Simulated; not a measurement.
Computed with an electronic-structure code (plane waves, PAW, 600 eV cutoff): PBEsol, scalar-relativistic, no spin polarisation, Γ-centred 8×8×8 mesh, 0.05 eV Gaussian smearing; PAW files: the program's generated set soft_2.

The calculation on XTe, where X is one element, gave:

```json
{
 "Space group": "Fm-3m (No. 225)",
 "Conventional cell": "a = 7.142 Å, b = 7.142 Å, c = 7.142 Å, α = 90.00°, β = 90.00°, γ = 90.00°",
 "Volume": "45.53 Å³/atom",
 "Band gap": "1.71 eV",
 "Smallest direct gap": "1.92 eV",
 "Formation energy from the elements (0 K, uncorrected)": "-1.65 eV/atom",
 "Bulk modulus (Birch–Murnaghan)": "30 GPa",
 "Pressure derivative B0′": "4.6",
 "Shear modulus (Hill)": "16.0 GPa",
 "Young's modulus": "41 GPa",
 "Poisson's ratio": "0.27",
 "Elastically stable": "yes"
}
```

Sites: X on 4b, Te on 4a.

**Question.** Which element is X?
A. Ra
B. Fr
C. Ac
D. Th

**Answer.** A. X is Ra, so the compound is RaTe.

This is a trial structure made by placing the elements on a prototype's sites, so it needn't be the stable form.

Kohn–Sham gaps of semilocal functionals lie under measured ones, often by a third or more. For elements this heavy, spin–orbit coupling would shift levels and gaps; it isn't included here.

Wall-clock times with 2 atoms in the input, where recorded: PBEsol single point (5 runs), 1.9 to 6.6 s each; PBEsol elastic-constant run, 20 s. They ran on 4 threads (processor not recorded). This isn't a like-for-like benchmark. The program was a development build.
